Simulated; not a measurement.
## Property card for MnNi₃

MnNi₃:
```yaml
crystal:
  lattice:
    - [3.56591, 0.00000, 0.00000]
    - [0.00000, 3.56591, 0.00000]
    - [0.00000, 0.00000, 3.56591]
  atoms:
    - { symbol: Ni, position: [0.00000, 0.50000, 0.50000] }
    - { symbol: Ni, position: [0.50000, 0.00000, 0.50000] }
    - { symbol: Ni, position: [0.50000, 0.50000, 0.00000] }
    - { symbol: Mn, position: [0.00000, 0.00000, 0.00000] }
```
The run is spin-polarised; directions of the spins, atom by atom: ↑ ↑ ↑ ↑.

Space group Pm-3m (No. 221), Cu3Au type; conventional cell a = b = c = 3.566 Å, α = β = γ = 90.00°.

Method: PBE (plane waves, PAW). The cell and atoms are relaxed at this level. Other levels are named where they apply.

### Cell and energy

```json
{
  "volume_per_atom": "11.34 Å³",
  "density": "8.46 g/cm³",
  "Formation energy from the elements (no fitted shifts)": "-101 meV/atom"
}
```

### Electronic structure

```json
{
 "electronic_character": "metallic (no gap)",
 "Density of states at the Fermi level": "0.85 states/eV per atom (mean over ±0.08 eV)"
}
```

### Magnetism

```json
{
  "magnetic_order": "ferromagnetic",
  "net_moment": "1.22 μB per atom"
}
```

### Mechanics

```json
{
  "Bulk modulus (Birch–Murnaghan fit)": "174 GPa",
  "Pressure derivative B′": "5.0"
}
```

The workflow started from an entry of the Crystallography Open Database (COD). Its standing as an ambient phase is unchecked. The PBE relaxation kept the symmetry of its start; its stability against distortions is not shown here. The final state is ferromagnetic, chosen from 5 collinear starts compared on coarse meshes (ties went to the first, and starts can fall back to one state), not a proven ground state. The references are the lowest solids computed at this level, not always the standard phases.

Potentials: the later of the program's two PAW sets.
